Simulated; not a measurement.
Au$_{2}$Pt:
```yaml
crystal:
  lattice:
    - [4.64865, 0.00000, 0.00000]
    - [-2.32433, 4.02585, 0.00000]
    - [0.00000, 0.00000, 26.00000]
  atoms:
    - { symbol: Au, position: [0.33333, 0.66667, 0.50000] }
    - { symbol: Au, position: [0.66667, 0.33333, 0.50000] }
    - { symbol: Pt, position: [0.00000, 0.00000, 0.50000] }
```
Free-standing layer in the xy plane with vacuum along z and no interaction between images.

Relaxed with PBE. Special points in fractions of this cell's reciprocal vectors: Γ (0.000, 0.000, 0.000); M (0.500, 0.000, 0.000); K (0.333, 0.333, 0.000).

**Question.** List the band energies nearest the Fermi level at these points for DFT-PBE with PAW potentials.

**Answer.** In eV from the Fermi level; about four levels below and three above (degenerate sets whole), none deeper than 8.9 eV; … stands for higher levels left out; points with the same levels are listed once.

```csv
k,below,above
Γ,-1.98 -0.26 -0.24 -0.24,1.67 5.81 5.81
M,-0.86 -0.37 -0.36 -0.06,0.46 2.50 5.34
K,-0.49 -0.49 -0.34 -0.30 -0.30,6.04 6.04 …
```

Space group P6/mmm. The layer was typed in or built on a layer type; whether it exists free-standing was not checked. It is flat by the symmetry kept. The PBE relaxation kept the symmetry of its start; its stability against distortions is not shown here. The run is not spin-polarised. Spin–orbit coupling is left out wherever it is not named.

Potentials: the later of the program's two PAW sets.
